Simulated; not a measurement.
Values for one crystal, relaxed and computed with an electronic-structure code at the r²SCAN level (PAW); other levels are named.

Volume per atom: 28.02 Å³
Band gap: 0.99 eV (indirect)
Valence-band maximum: on the Γ–S0 line, 12 % of the way from Γ (k = -0.042, 0.000, 0.042)
Smallest direct gap on the standard path: 1.12 eV
Conduction-band minimum: off the standard path, at k = (-0.083, 0.260, -0.417)

### Question
Pick the material that matches.
(A) LaOF, R-3m (La on 6c, O on 6c, F on 6c)
(B) Li5NCl2, R-3m (Pearson symbol hR8)
(C) CdS, wurtzite
(D) KPrS2, R-3m (Pr on 3b, K on 3a, S on 6c)

### Answer
D, KPrS2, R-3m (Pr on 3b, K on 3a, S on 6c)

The workflow started from an entry of the Crystallography Open Database (COD, 302 K). Its standing as an ambient phase is unchecked. The r²SCAN relaxation kept the symmetry of its start; its stability against distortions is not shown here. The final state is ferromagnetic, the only order run, not a proven ground state. The cell computed holds one magnetic atom, so no antiferromagnetic order was within reach. Caveat: open 4f shells can settle in a state that is not the lowest. Other orbital occupations within this spin state were not tried. No Hubbard U is applied. Spin–orbit coupling is left out wherever it is not named.

Potentials: the later of the program's two PAW sets.
